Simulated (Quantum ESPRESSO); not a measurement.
Field gradients of BiBrO from a PBE PAW density (pw.x of a modified build of Quantum ESPRESSO, JTH datasets) with the all-electron reconstruction of Petrilli and co-workers, 22.5 Ha, k-mesh 6×6×3 through Γ:

```xyz
6
Lattice="3.9278 0.0000 0.0000 0.0000 3.9278 0.0000 0.0000 0.0000 8.3943" Properties=species:S:1:pos:R:3 pbc="T T T"
Bi     0.0000     1.9639     7.1873
Bi     1.9639     0.0000     1.2071
Br     1.9639     0.0000     5.5847
Br     0.0000     1.9639     2.8097
O      0.0000     0.0000     0.0000
O      1.9639     1.9639     0.0000
```
The cell was made here from a computed Materials Project entry: Bi1 and its equivalents moved by 0.04 Å along (0.00, 0.00, 1.00), space group kept. The parent is BiBrO in P4/nmm; whether this form has been observed was not checked. Stability against distortions was not tested. The layers lie 2.8 Å apart; this gap hangs on dispersion, and neither it nor the stacking was checked against the measured crystal.

Vzz is the sum of three terms, each taken along its main axis: the smooth valence density, the ions (nucleus and frozen core) with the augmentation charges of all other spheres, and the all-electron minus smooth density in the atom's own sphere. The split hangs on the datasets.  Cores are frozen. Against all-electron runs on small test molecules, this scheme's |Vzz| missed by −5 % on Br, −2 to +6 % on O. Bi had no test against all-electron runs. Spin–orbit coupling is left out, a limit on Bi.

```
site             smooth valence density  ions and other spheres  own sphere  Vzz (a.u.)
---------------  ----------------------  ----------------------  ----------  ----------
Bi (atoms 1, 2)                   0.129                  -0.129         ___         ___
Br (atoms 3, 4)                  -0.088                   0.076         ___         ___
O (atoms 5, 6)                    0.200                  -0.233         ___         ___
```

**Question.** Complete the blanks.

**Answer.** 
- Bi (atoms 1, 2), own sphere: -0.842
- Bi (atoms 1, 2), Vzz (a.u.): -0.842
- Br (atoms 3, 4), own sphere: -0.475
- Br (atoms 3, 4), Vzz (a.u.): -0.487
- O (atoms 5, 6), own sphere: -0.100
- O (atoms 5, 6), Vzz (a.u.): -0.133
